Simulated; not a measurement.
## Calculated ⁹¹Zr nuclear quadrupole resonance for Zr₃Cd₂

Cell: an entry of the Crystallography Open Database (COD) whose atoms were relaxed with PBE, the cell held.

```yaml
crystal:
  lattice:
    - [5.30000, 0.00000, 0.00000]
    - [0.00000, 6.52000, 0.00000]
    - [0.00000, 0.00000, 7.86000]
  atoms:
    - { symbol: Zr, position: [0.00000, 0.00000, 0.50000] }
    - { symbol: Zr, position: [0.50000, 0.00000, 0.00000] }
    - { symbol: Zr, position: [0.00000, 0.00000, 0.00000] }
    - { symbol: Cd, position: [0.50000, 0.50000, 0.50000] }
    - { symbol: Cd, position: [0.50000, 0.00000, 0.50000] }
```

Atom numbers follow the list; atoms alike are taken as one site, whose name carries the number of the first.

All values are calculated (DFT, r2SCAN, plane waves and PAW, scalar-relativistic, 500 eV cutoff, Γ-centred 6×5×4 k-points, Fermi–Dirac smearing 0.05 eV), not measured.

⁹¹Zr: I = 5/2, Q = -176.0 mb (year-2017 value). Static lattice, zero field.

(1) At which frequencies do the ⁹¹Zr NQR lines lie?

Results:

(1) For I = 5/2 and η = 0 the lines are 3|C_Q|/20 and twice that; η pulls their ratio below 2.

```json
{"site": "Zr1", "atoms": "1", "V_zz (10²¹ V/m²)": "17.69", "C_Q (MHz)": "-75.3", "η": "0.45", "line frequencies (MHz)": "13.6, 21.8"}
{"site": "Zr2", "atoms": "2", "V_zz (10²¹ V/m²)": "12.09", "C_Q (MHz)": "-51.5", "η": "0.52", "line frequencies (MHz)": "9.70, 14.7"}
{"site": "Zr3", "atoms": "3", "V_zz (10²¹ V/m²)": "11.88", "C_Q (MHz)": "-50.5", "η": "0.68", "line frequencies (MHz)": "10.7, 14.1"}
```

At this cell the principal stresses reach 8 GPa in size with r2SCAN, which can matter for small gradients. The run finds no gap above 0.1 eV (a metal, or nearly one), so the gradients can move by 10 % or more with the k-mesh. Without spin–orbit coupling (the program notes it for Cd and Zr) the gradients can shift by some per cent, and by up to a factor of two, as the program warns.

Cost: the run behind this (5 atoms in its input) took 82 s (wall time) on one thread of Arm Neoverse V1, with a peak memory of 1.2 GiB. Command: `dft run input.yaml --threads 1 --pin off --max-ram 3072MiB --backend cpu --events-out ev --progress --plain --runs-dir out`. The host was shared with other jobs. The program was a development build.
